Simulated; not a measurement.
# Polymorphs of Si₂Mo

11 relaxations of Si2Mo ended in 7 distinct structures. These are r2SCAN (plane waves to 500 eV, PAW, scalar-relativistic) values and carry that method's errors.

| # | space group | Pearson | type | E − E(lowest) (eV/atom) | V (Å³/atom) | gap (eV, no SOC) | runs ending here |
|---|---|---|---|---|---|---|---|
| 1 | I4/mmm | tI6 | – | 0.00 | 13.36 | 0.00 | 2 |
| 2 | P6₂22 | hP9 | AFLOW prototype AB2_hP9_180_d_j (C40, as in CrSi2) | 0.03 | 13.30 | 0.16 | 2 |
| 3 | Fddd | oF24 | AFLOW prototype A2B_oF24_70_e_a (C54, as in TiSi2) | 0.09 | 13.30 | 0.00 | 2 |
| 4 | P4₁2₁2 | tP12 | – | 0.25 | 14.69 | 0.06 | 1 |
| 5 | Cmcm | oS12 | AFLOW prototype A2B_oC12_63_2c_c (C49, as in ZrSi2) | 0.38 | 14.60 | 0.00 | 2 |
| 6 | P-6m2 | hP9 | – | 0.77 | 16.45 | 0.00 | 1 |
| 7 | C2/m | mS6 | – | 0.93 | 18.30 | 0.00 | 1 |

I4/mmm, tI6 is the lowest of the structures calculated here.

Space group I4/mmm (No. 139); a = 3.202 Å, b = 3.202 Å, c = 7.819 Å, α = 90.00°, β = 90.00°, γ = 90.00°

```tsv
atom	site	symmetry	x	y	z
Mo	2a	4/mmm	0.0000	0.0000	0.0000
Si	4e	4mm	0.0000	0.0000	0.3353
```
(The calculation used a cell of 3 atoms; values per cell refer to that cell.)

Each run could gain symmetry but not lose that of its start, so entries can be saddle points. From databases, or of a type measured for this composition: I4/mmm, tI6; the others are generated cells (placed on structure types, drawn at random, substituted or restacked) that were not matched to a known phase here. Energies are at zero temperature and pressure, without zero-point motion. The runs use different k-meshes, so differences are rounded accordingly. No spin polarisation in the result. Gaps of cells over 8 atoms come from the SCF mesh and high-symmetry points alone.
